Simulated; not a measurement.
**CdS with a Cd vacancy: gradients before and after relaxing the atoms**

Start: a supercell of CdS (wurtzite type, P6_3mc) built from an entry of the Crystallography Open Database (COD), with all atoms left at the host's positions.

Space group P3m1 (No. 156); a = 8.3000, c = 13.4740 Å, γ = 120.00°.

| site | Wyckoff | site symmetry | x | y | z |
| --- | --- | --- | --- | --- | --- |
| Cd1 | 1a | 3m. | 0.0000 | 0.0000 | 0.5000 |
| Cd2 | 3d | .m. | 0.0000 | 0.5000 | 0.0000 |
| Cd3 | 3d | .m. | 0.0000 | 0.5000 | 0.5000 |
| Cd8 | 3d | .m. | 0.1667 | 0.8333 | 0.2500 |
| Cd9 | 3d | .m. | 0.1667 | 0.8333 | 0.7500 |
| Cd14 | 1c | 3m. | 0.6667 | 0.3333 | 0.2500 |
| Cd15 | 1c | 3m. | 0.6667 | 0.3333 | 0.7500 |
| S16 | 1a | 3m. | 0.0000 | 0.0000 | 0.1875 |
| S17 | 1a | 3m. | 0.0000 | 0.0000 | 0.6875 |
| S18 | 3d | .m. | 0.0000 | 0.5000 | 0.1875 |
| S19 | 3d | .m. | 0.0000 | 0.5000 | 0.6875 |
| S24 | 3d | .m. | 0.1667 | 0.8333 | 0.4375 |
| S25 | 3d | .m. | 0.1667 | 0.8333 | 0.9375 |
| S30 | 1c | 3m. | 0.6667 | 0.3333 | 0.4375 |
| S31 | 1c | 3m. | 0.6667 | 0.3333 | 0.9375 |

One atom of each set is listed.

Method: Kohn–Sham DFT, PBE, plane waves and PAW, scalar-relativistic, 420 eV cutoff, Γ-centred 3×3×2 k-points, Fermi–Dirac smearing 0.01 eV, cell charge -2.

The largest force at the start is 0.90 eV/Å. Relaxing the ions at fixed cell moves them by 0.192 Å at most (atom 25, S) and 0.111 Å rms.

```
site  moved (Å)   first shell before    first shell after  V_zz before (10²¹ V/m²)  η before
 Cd2      0.174   4 S at 2.53–2.54 Å   4 S at 2.51–2.64 Å                     3.91      0.41
 Cd3      0.012   4 S at 2.53–2.54 Å   4 S at 2.54–2.56 Å                    -1.41      0.24
 Cd8      0.130   4 S at 2.53–2.54 Å   4 S at 2.48–2.61 Å                    -2.89      0.28
 Cd9      0.164   4 S at 2.53–2.54 Å   4 S at 2.47–2.59 Å                    -4.47      0.19
Cd14      0.106   4 S at 2.53–2.54 Å   4 S at 2.53–2.61 Å                     1.09      0.00
Cd15      0.069   4 S at 2.53–2.54 Å   4 S at 2.51–2.57 Å                    -1.77      0.00
 S16      0.154       3 Cd at 2.54 Å       3 Cd at 2.48 Å                    -8.01      0.00
 S17      0.008  4 Cd at 2.53–2.54 Å  4 Cd at 2.52–2.58 Å                     0.53      0.00
 S18      0.023  4 Cd at 2.53–2.54 Å  4 Cd at 2.53–2.64 Å                     1.18      0.24
 S25      0.192  3 Cd at 2.53–2.54 Å  3 Cd at 2.47–2.51 Å                   -10.61      0.28
```

Q: What are V_zz and η after the relaxation?

A: 

```
site  V_zz after  η after  change of V_zz
 Cd2       -8.38     0.82               –
 Cd3       -0.87     0.77           +0.54
 Cd8       -6.04     0.60           -3.15
 Cd9       -7.34     0.19           -2.87
Cd14        4.38     0.00           +3.29
Cd15       -3.25     0.00           -1.48
 S16       -6.64     0.00           +1.37
 S17        1.29     0.00           +0.76
 S18       -1.91     0.28               –
 S25       -5.76     0.26           +4.85
```

The largest change of V_zz along a kept axis is on S25, from -10.61 to -5.76. Where |V_zz| stays above 0.1 and the axes keep their order, η moves most on Cd3, from 0.24 to 0.77. On Cd2, S18 the largest principal value lies along another axis in the second run, so the two V_zz can't be compared directly. The table leaves out 5 of the 15 sites, with |V_zz| up to 2.68; their tensors move by 1.11 at most along any direction. The statements above cover all sites. The host's own positions weren't relaxed first, so part of the change far from the defect can be the host's relaxation.

The defect repeats with the cell of 31 atoms, so it feels its images: sites between two images don't show the values beside a lone defect, and zeros or small values of η there can come from the images' arrangement. Cd and S carry a gradient in the pure host already, so the values there aren't the defect's effect alone. A uniform background compensates the cell's charge. Without spin–orbit coupling (the program notes it for Cd) the gradients can shift by some per cent, and by up to a factor of two, as the program warns.
Before: With a gap of 0.3 eV on this mesh, small gradients can still move by 0.1 × 10²¹ V/m² or more as the k-mesh gets denser. The neighbours have not yet relaxed around the defect (largest force 0.90 eV/Å), so a real crystal will differ.
After: With a gap of 0.9 eV on this mesh, small gradients can still move by 0.1 × 10²¹ V/m² or more as the k-mesh gets denser.

Of two timed runs behind this (inputs of 31 atoms), the shorter needed 57 s of wall time and the longer 2.2 min, on 4 threads of Arm Neoverse V1. Launch command: `dft run input.yaml --threads 4 --pin off --max-ram 8192MiB --backend cpu --events-out ev --progress --plain --runs-dir out`. The machines were shared, and the program was a development build.
